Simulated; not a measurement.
Input file for the program:

Input:
```yaml
crystal:
  lattice:
    - [0.0, 2.931046779, 2.931046779]
    - [2.931046779, 0.0, 2.931046779]
    - [2.931046779, 2.931046779, 0.0]
  atoms:
    - { symbol: Fe, position: [0.75, 0.75, 0.75] }
    - { symbol: Fe, position: [0.25, 0.25, 0.25] }
    - { symbol: Fe, position: [0.0, 0.0, 0.0] }
    - { symbol: Rh, position: [0.5, 0.5, 0.5] }
kpoints:
  mp_grid: { grid: [12, 12, 12] }
  band_path:
    path:
      - [[0.0, 0.0, 0.0], [0.5, 0.0, 0.5], [0.625, 0.25, 0.625]]  # Γ-X-U
      - [[0.375, 0.375, 0.75], [0.0, 0.0, 0.0], [0.5, 0.5, 0.5], [0.5, 0.25, 0.75], [0.5, 0.0, 0.5]]  # K-Γ-L-W-X
    npoints: 18
hamiltonian:
  xc: r2scan
  pseudopotentials: { kind: paw }
magnetization: { spin_polarized: true }
scf:
  n_extra_bands: 13
  convergence: { dr2_threshold: 0.0000000001 }
  occupations: { method: gaussian, width: 0.1 }
checkpoint: { write: metal.run }
output:
  forces: true
  stress: true
  eigenvalues: true
  cutoff_correction: 700 eV
  dos:
    e_range: [-15.0, 12.0]
    de: 0.05
    nscf_kmesh: { grid: [18, 18, 18] }
    projected: { site_lists: { cell: [Fe, Rh] } }
```

Output (shortened):

```
Pseudopotential: Fe, paw, valence charge 16
Pseudopotential: Rh, paw, valence charge 17
Functional definition: r2SCAN
Crystal: 4 atoms, lattice volume = 50.361 Å³
Basis set: ecut = 500 eV, 1243 PW (Γ), exchange–correlation on 128×128×128 points (64 copies of the dense FFT grid, shifted against one another)
Bands: 46, of which v1, the nominal top of the filled ones, is band 33 counted from 1 (32 counted from 0)
Symmetry: 48 space group operations
Space group: Fm-3m (ITA 225), of the structure as read, at distance tolerance 3.7e-5 Å
k-points: 72 of 1728
SCF iter   1: F=—  HF=-19872.893599 eV  |F-HF|=—  |Δ(HF+E_count)|=         —  Δρ=7.97e-2 (↑3.42e-2 ↓7.97e-2)  dr2=4.58e0  dr2_τ=3.95e-2  dr2_m=6.64e-1  M=9.667 μB ∫|m|=9.894 μB  β_m=1.00  ethr=3.10e-3  ⟨swp⟩=5.5  Hψ=22202  notcnv=0  defer=14
Mixer restart at iter 1: flushing history
preconditioner: auto → Kerker (q_TF=auto, 2.847 Å⁻¹)
spin=Collinear: Kerker preconditioning applied to the charge; magnetization (m = ρ↑ − ρ↓) channel mixes plain (no charge-response kernel on spin).
SCF iter   2: F=—  HF=-19872.424836 eV  |F-HF|=—  |Δ(HF+E_count)|=   4.69e-1  Δρ=3.51e-2 (↑2.14e-2 ↓3.51e-2)  dr2=1.73e0  dr2_τ=1.36e-2  dr2_m=6.37e-2  M=9.581 μB ∫|m|=10.173 μB  β_m=1.00  ethr=3.10e-3  ⟨swp⟩=2.5  Hψ=12138  notcnv=0  defer=642  κ⁻¹=1.0e0(r=1)
SCF iter   3: F=—  HF=-19872.931819 eV  |F-HF|=—  |Δ(HF+E_count)|=   5.07e-1  Δρ=1.28e-2 (↑1.14e-2 ↓1.28e-2)  dr2=3.43e-1  dr2_τ=3.52e-3  dr2_m=2.70e-3  M=9.542 μB ∫|m|=10.429 μB  β_m=1.00  ethr=2.67e-3  ⟨swp⟩=2.3  Hψ=9601  notcnv=0  defer=650  κ⁻¹=8.0e-2(r=2)…
SCF iter   4: F=—  HF=-19873.408211 eV  |F-HF|=—  |Δ(HF+E_count)|=   4.76e-1  Δρ=7.09e-3 (↑7.09e-3 ↓6.47e-3)  dr2=5.88e-2  dr2_τ=1.23e-3  dr2_m=2.12e-4  M=9.561 μB ∫|m|=10.504 μB  β_m=1.00  ethr=5.28e-4  ⟨swp⟩=3.1  Hψ=12517  notcnv=0  defer=653  κ⁻¹=1.3e-2(r=3)
SCF iter   5: F=—  HF=-19873.485933 eV  |F-HF|=—  |Δ(HF+E_count)|=         —  Δρ=5.11e-3 (↑5.11e-3 ↓3.94e-3)  dr2=2.10e-2  dr2_τ=4.53e-4  dr2_m=1.42e-3  M=9.593 μB ∫|m|=10.543 μB  β_m=1.00  ethr=9.05e-5  ⟨swp⟩=2.5  Hψ=12856  notcnv=0  defer=653
Mixer restart at iter 5: flushing history
SCF iter   6: F=—  HF=-19873.498011 eV  |F-HF|=—  |Δ(HF+E_count)|=   1.21e-2  Δρ=3.51e-3 (↑3.51e-3 ↓3.25e-3)  dr2=1.36e-2  dr2_τ=2.80e-4  dr2_m=8.49e-5  M=9.589 μB ∫|m|=10.560 μB  β_m=1.00  ethr=3.24e-5  ⟨swp⟩=1.0  Hψ=6624  notcnv=0  defer=653  κ⁻¹=1.0e0(r=1)
SCF iter   7: F=—  HF=-19873.515032 eV  |F-HF|=—  |Δ(HF+E_count)|=   1.70e-2  Δρ=1.69e-3 (↑1.19e-3 ↓1.69e-3)  dr2=2.36e-3  dr2_τ=6.44e-5  dr2_m=1.10e-4  M=9.583 μB ∫|m|=10.573 μB  β_m=1.00  ethr=2.09e-5  ⟨swp⟩=2.0  Hψ=8548  notcnv=0  defer=653  κ⁻¹=6.3e-2(r=2)…
SCF iter   8: F=—  HF=-19873.517231 eV  |F-HF|=—  |Δ(HF+E_count)|=   2.20e-3  Δρ=8.08e-4 (↑5.84e-4 ↓8.08e-4)  dr2=6.92e-4  dr2_τ=1.17e-5  dr2_m=1.24e-5  M=9.582 μB ∫|m|=10.566 μB  β_m=1.00  ethr=3.62e-6  ⟨swp⟩=2.1  Hψ=10024  notcnv=0  defer=653  κ⁻¹=7.3e-3(r=3)
SCF iter  25: F=-19873.517917 eV  HF=-19873.517917 eV  |F-HF|=3.64e-12  |Δ(HF+E_count)|=  7.28e-12  Δρ=7.56e-8 (↑3.57e-8 ↓7.56e-8)  dr2=4.93e-12  dr2_τ=4.34e-14  dr2_m=3.58e-13  M=9.583 μB ∫|m|=10.565 μB  ethr=1.00e-12  ⟨swp⟩=7.9  Hψ=27767  notcnv=0
SCF 1 converged in 25 iterations: F = -19873.517917 eV  dr2 = 4.93e-12
Stability not checked (another_mixer)
NSCF: frozen V_eff on 110 k-points
NSCF: frozen V_eff on 195 k-points
SCF converged after 25 iterations
Magnetization: 9.5831 μB (37.2915 up, 27.7085 down)
Absolute magnetization: 10.5662 μB (∫|ρ↑−ρ↓|, with the PAW one-centre terms)
Spin contamination: 0.3935 ħ² per cell (⟨S²⟩ above its minimum at these occupations)
Per-site moments (μB) at R_I (Å): [(3.1177066857478932, 1.047073900246503), (3.1177066857478923, 1.0470739002465033), (2.809064844799412, 1.047073900246503), (0.998168685468933, 1.0470739002465033)]
Free energy (F): -19873.517917 eV
Harris-Foulkes:  -19873.517917 eV  (|F-HF|=3.64e-12)
Internal energy: -19873.512439 eV  (E = F + TS)
E sigma→0 (E₀):  -19873.515178 eV
Entropy (-TS):   -0.005478 eV (-1.370 meV/atom)
Estimated correction to a cutoff of 700 eV: -0.008942 eV
Fermi energy:    18.669432 eV
--- Per-component energies (eV) ---
  E_band       = -869.062120
  E_kinetic    = 1614.024190
  E_local      = -8032.118916  (includes V_loc(G=0)·N_el)
  E_nonlocal   = 1029.487456
  E_hartree    = 3260.650787
  E_xc         = -554.357178
  E_vxc        = -815.656340  (∫ρ·V_xc dr)
  E_paw        = -7744.311202  (= ΣΔE_a)
  E_vpaw       = -1243.731750  (= ΣTr[D̂ρ^β])
  E_aug_tail   = 0.001367  (compensation charges beyond the density's cutoff)
  E_vtau       = 57.630311  (kinetic-family band-sum trace: ∫τ·v_τ [+ j·A + Jᵃ·Aᵃ] dr)
  E_ewald      = -9445.650557
  E_core_change = -1.238384  (= ΣΔE_core)
  E_smearing   = -0.005478  (= −TS)
  E_closure    = 0.000000  (closes the sum)
  Σ components = -19873.517917   (vs F -19873.517917, Δ=0.00e0)
  [band-id]    e_kinetic+e_local+e_nonlocal+2·e_hartree+e_vxc+e_vpaw+e_augmentation_tail+e_vtau = -869.062107   (vs E_band -869.062120, Δ=1.29e-5)
--- Forces (eV/Å), atoms counted from 1 ---
  atom   1  Fe     0.00000000     0.00000000     0.00000000
  atom   2  Fe     0.00000000     0.00000000     0.00000000
  atom   3  Fe     0.00000000     0.00000000     0.00000000
  atom   4  Rh     0.00000000     0.00000000     0.00000000
  max |Σ_I F_I| component: 9.25e-18 eV/Å
--- Stress (GPa, compression-positive) ---
        0.008652       0.000000       0.000000
        0.000000       0.008652       0.000000
        0.000000       0.000000       0.008652
  P = ⅓ Tr σ = 0.0087 GPa (0.087 kbar)
--- Band table (eV; the first three rows and the last of 144) ---
  k-point 0 ↑: bands = ["-74.1840", "-74.1734", "-73.3817", "-62.7712", "-38.8772", "-38.8772", "-38.8772", "-38.8512", "-38.8512", "-38.8512", "-38.0761", "-38.0761", "-38.0761", "-29.8914", "-29.8914", "-29.8914", "10.0171", "12.7132", "12.7132", "14.2495", …
  k-point 1 ↑: bands = ["-74.1837", "-74.1735", "-73.3818", "-62.7712", "-38.8778", "-38.8769", "-38.8769", "-38.8517", "-38.8517", "-38.8505", "-38.0763", "-38.0759", "-38.0759", "-29.8918", "-29.8914", "-29.8914", "10.1257", "12.7607", "12.7607", "14.0704", …
  k-point 2 ↑: bands = ["-74.1831", "-74.1740", "-73.3820", "-62.7712", "-38.8786", "-38.8761", "-38.8761", "-38.8532", "-38.8532", "-38.8494", "-38.0767", "-38.0754", "-38.0754", "-29.8926", "-29.8914", "-29.8914", "10.4443", "12.8993", "12.8993", "13.8596", …
  k-point 71 ↓: bands = ["-69.4244", "-69.4244", "-69.0895", "-61.6279", "-34.2258", "-34.1925", "-34.1817", "-34.1817", "-34.1230", "-34.1227", "-33.8132", "-33.8132", "-33.7947", "-28.6858", "-28.6858", "-28.6798", "13.6319", "13.9741", "13.9741", …
```

Cost: about 2.8 core-minutes (a rough figure) on shared cores.

The workflow started from a Materials Project entry (that database holds measured and hypothetical structures alike); the Crystallography Open Database copy checked does not list it. With Fe and Rh taken as one species the cell has the higher symmetry Im-3m, so it may be an ordered model of a mixed-site phase. Its standing as an ambient phase is unchecked. Symmetry was held in the r²SCAN relaxation; whether a distortion lowers the energy is not shown. The run started spin-polarised, from site moments left out of the input above, and ended ferromagnetic. This order was chosen from 5 collinear starts compared on coarse meshes (ties went to the first, and starts can fall back to one state), not a proven ground state. Other orbital occupations within this spin state were not tried. For itinerant 3d metals, meta-GGAs of the SCAN family and hybrids are commonly reported to give too large moments. Spin–orbit coupling is left out wherever it is not named.

Potentials: the later of the program's two PAW sets.

The program is a plane-wave DFT code.
